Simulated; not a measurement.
**Si$_{3}$P$_{4}$: computed property card**

Si₃P₄:
Space group I-43d (No. 220); a = b = c = 8.0863 Å, α = β = γ = 90.00°

```json
[
 {"atom": "Si", "site": "12a", "symmetry": "-4..", "x": "0.0000", "y": "0.2500", "z": "0.3750"},
 {"atom": "P", "site": "16c", "symmetry": ".3.", "x": "0.2497", "y": "0.2497", "z": "0.2497"}
]
```
(The calculation used a cell of 14 atoms; values per cell refer to that cell.)

Space group I-43d (No. 220); conventional cell a = 8.086 Å, b = 8.086 Å, c = 8.086 Å, α = 90.00°, β = 90.00°, γ = 90.00°.

Method: r²SCAN in a plane-wave PAW code. Geometry: relaxed at this level of theory. Other levels are named where they apply.

Cell and energy:

```
Quantity                                                             Value
-----------------------------------------------------  -------------------
Volume per atom                                                   18.88 Å³
Density                                                         2.61 g/cm³
Formation energy from the elements (no fitted shifts)  2.2 kJ/mol of atoms
```

Electronic structure:

```
Property                                                                     Value
------------------------------------  --------------------------------------------
Electronic character                                             metallic (no gap)
Density of states at the Fermi level  0.05 states/eV per atom (mean over ±0.08 eV)
```

Mechanics:

```
Property                                                                       Value
--------------------------------------------  --------------------------------------
Bulk modulus (Birch–Murnaghan fit)                                          78.9 GPa
Pressure derivative B′                                                           1.5
Elastic constants (relaxed ions, GPa)              C11 = 102, C12 = 66.1, C44 = 69.2
Mechanical stability                          stable (all eigenvalues of C positive)
Hill bulk and shear moduli                                         78.1 and 40.6 GPa
Young's modulus                                                              104 GPa
Poisson's ratio                                                                 0.28
Debye temperature from the elastic constants                                   491 K
```

A made-up cell: these elements were put on the sites of a structure type; neither database checked (COD, Materials Project) lists it. Its standing as an ambient phase is unchecked. The cell was relaxed with r²SCAN under the symmetry of its start; whether a distortion lowers the energy is not shown. A small band overlap can be real or an error of a semilocal functional. As this level gives no gap, shear constants depend on the k-mesh and smearing (Fermi–Dirac, 0.1 eV here). The references are the lowest solids computed at this level, not always the standard phases.

Potentials: the earlier of the program's two PAW sets. The files were generated under PBE; for other functionals the program regenerates the frozen cores, and for LDA and PBEsol the local potential too.
